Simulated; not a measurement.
Here is the system:

LuN:
```
LuN
1.0
    0.00000     2.37880     2.37880
    2.37880     0.00000     2.37880
    2.37880     2.37880     0.00000
Lu N
1 1
Direct
  0.00000   0.00000   0.00000
  0.50000   0.50000   0.50000
```

This is the HSE06-relaxed structure.

Q: All from DFT-HSE06 with PAW potentials, unless another level is named. Give the gap with spin–orbit coupling.

A: 0.84 eV (at the special points and the edges found without it).

Q: Next, the band gap?

A: 0.89 eV (indirect).

Q: What about the smallest direct gap on the standard path?

A: 1.63 eV.

Q: What about the valence-band maximum?

A: at Γ.

Q: Predict the conduction-band minimum.

A: at X (3 equivalent valleys).

Space group Fm-3m (rock salt). The first step of the workflow began from a Materials Project structure, measured or hypothetical; the Crystallography Open Database files this formula in space group No. 225, but the cells were not matched. Its standing as an ambient phase is unchecked. The HSE06 relaxation kept the symmetry of its start; its stability against distortions is not shown here. The hybrid was solved on a coarse mesh, the path and, where they were found, the r²SCAN edge points; its band edges are the extreme levels among these. Scalar-relativistic: spin–orbit coupling is off unless named, which matters more the heavier the elements.

Potentials: the later of the program's two PAW sets.
